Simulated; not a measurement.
SiMo2N (P6_3/mmc) was relaxed and computed twice (plane waves, PAW), once with PBE and once with PBEsol.

|  | run 1 | run 2 |
|---|---|---|
| cell | a = b = 2.989 Å, c = 12.941 Å, α = β = 90.00°, γ = 120.00° | a = 2.9580 Å, b = 2.9580 Å, c = 12.8770 Å, α = 90.00°, β = 90.00°, γ = 120.00° |
| ΔH_f (eV/atom) | -0.13 | -0.26 |

Question: Which run used which functional?

Answer: Run 1 is PBE, run 2 is PBEsol.

Typed or built starts, not in the databases checked: SiMo2N, P6_3/mmc (Si on 2d, Mo on 4f, N on 2a). Began spin-polarised and lost the moments: SiMo2N, P6_3/mmc (Si on 2d, Mo on 4f, N on 2a) with PBE; SiMo2N, P6_3/mmc (Si on 2d, Mo on 4f, N on 2a) with PBEsol. All cells were relaxed under the symmetry of their starts (and spin orders); stability against distortions was not tested throughout. Spin–orbit coupling is left out wherever it is not named.

Potentials: the earlier of the program's two PAW sets. The files were generated under PBE; for other functionals the program regenerates the frozen cores, and for LDA and PBEsol the local potential too.

The program is a plane-wave DFT code.

Formation energies count from the lowest solids of the elements computed at the same level, not from gases.
